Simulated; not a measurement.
# Convergence notes, G0W0 on Ca2TeS (ordering on rocksalt)

An ordered 4-atom cell of Ca2TeS on the rocksalt lattice (R-3m), relaxed with r2SCAN; one-shot G0W0 without spin-orbit coupling. These are computed values for a spin-unpolarised cell that may be hypothetical; none is a measurement.

```yaml
crystal:
  lattice:
    - [2.12839, 1.22883, 7.01392]
    - [-2.12839, 1.22883, 7.01392]
    - [0.00000, -2.45765, 7.01392]
  atoms:
    - { symbol: S, position: [0.00000, 0.00000, 0.00000] }
    - { symbol: Te, position: [0.50000, 0.50000, 0.50000] }
    - { symbol: Ca, position: [0.25833, 0.25833, 0.25833] }
    - { symbol: Ca, position: [0.74167, 0.74167, 0.74167] }
```

Gaps are read over the mesh points alone. G0W0 values are finite-basis, finite-mesh values.
```tsv
start	potentials	frequency model	mesh	empty bands	screening cutoff (eV)	Kohn-Sham gap (eV)	G0W0 gap (eV)	rough cost
PBE	PAW	contour deformation	4×4×4	178	80	1.38	2.71	4 core-minutes
PBE	PAW	contour deformation	4×4×4	414	140	1.38	2.85	16 core-minutes
HSE06	PAW	contour deformation	4×4×4	414	140	2.19	3.14	30 core-minutes
LDA	PAW	contour deformation	4×4×4	414	140	1.24	2.74	18 core-minutes
```

The quasiparticle gap on this mesh is 2.85 eV (Γ to F), against 1.38 eV from PBE: +1.47 eV. Renormalisation factors Z lie between 0.76 and 0.79.

Raising bands and cutoff together moves the gap by +0.14 eV (80 to 140 eV); the last step is still large, so the basis limit isn't reached. Starting from HSE06 (2.19 eV against PBE's 1.38 eV) gives 3.14 eV, +0.29 eV from G0W0@PBE at the same screening cutoff. Starting from LDA (1.24 eV against PBE's 1.38 eV) gives 2.74 eV, -0.11 eV from G0W0@PBE at the same screening cutoff.

Hardware used for the timed runs behind this: 2 threads of Arm Neoverse V1. The hosts were shared with other jobs. The program was a development build.
